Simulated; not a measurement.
ThSiS under several functionals and dispersion corrections (calculated)

Starting cell:

```
S Si Th
1.0
    -1.95388    1.95388    8.58610
     1.95388   -1.95388    8.58610
     1.95388    1.95388   -8.58610
S Si Th
2 2 2
Cartesian
  0.0000 0.0000 11.8075
  0.0000 0.0000 5.3647
  1.9539 0.0000 0.0000
  0.0000 1.9539 0.0000
  0.0000 0.0000 14.8086
  0.0000 0.0000 2.3636
```

Plane waves and PAW, scalar-relativistic (no spin–orbit coupling), 8×8×8 k-mesh. No spin polarisation. In the setting of the table the starting cell (space group I4/mmm) has 9.020 × 9.020 × 9.020 Å, angles 155.0 / 155.0 / 35.7°. Each functional was followed to zero pressure with shape and atoms relaxed, then fitted over four more volumes from -4 to +6 % of it, the range differing by functional.

Problem. What cell, stiffness and gap does each give?

Solution. 
```
         functional  V0 (Å³/atom)                                                   cell  B0 (GPa)  B′ from the pressures               gap on the mesh  cutoff (eV)
r2SCAN + D3(BJ)-ATM         21.72  9.013 × 9.013 × 9.013 Å, angles 155.0 / 155.0 / 35.6°       110                    4.2  zero (metallic on this mesh)          500
      BLYP + D3(BJ)         21.57  8.973 × 8.973 × 8.973 Å, angles 154.9 / 154.9 / 35.7°       106                    4.3  zero (metallic on this mesh)          420
```

The zeros are band overlaps of 0.35 to 0.48 eV, small enough to be the functionals' gap error. Of 3 runs of this kind 1 is left out: 1 is in doubt (a loose fit, a gap or moment that comes and goes along the fit, no cell at zero pressure, a state that may not be the lowest or a known fault).

Caveats: pairwise dispersion coefficients are little tested past Rn; the starting cell was relaxed in this study with PBE, without a dispersion term; the structure was taken from the Materials Project database, whose cells are computed, and wasn't matched to a measured crystal.

Points behind the fit for BLYP + D3(BJ):

```json
{"V (Å³/atom)": "21.145", "E − Emin (meV/atom)": "2.93", "P (GPa)": "2.23"}
{"V (Å³/atom)": "21.576", "E − Emin (meV/atom)": "0.00", "P (GPa)": "-0.01"}
{"V (Å³/atom)": "22.008", "E − Emin (meV/atom)": "2.79", "P (GPa)": "-2.03"}
{"V (Å³/atom)": "22.439", "E − Emin (meV/atom)": "10.73", "P (GPa)": "-3.84"}
{"V (Å³/atom)": "22.871", "E − Emin (meV/atom)": "23.30", "P (GPa)": "-5.47"}
```

Run times: 12 of the runs behind this (inputs of 6 atoms) took 7.7 to 17 s of wall time each (median 9.1 s), on 8 threads of Arm Neoverse V2. Launch command: `dft run input.yaml --threads 8 --pin off --max-ram 12288MiB --backend cpu --events-out ev --progress --plain --runs-dir out`. The hosts were shared, so the times are rough. The program was a development build.
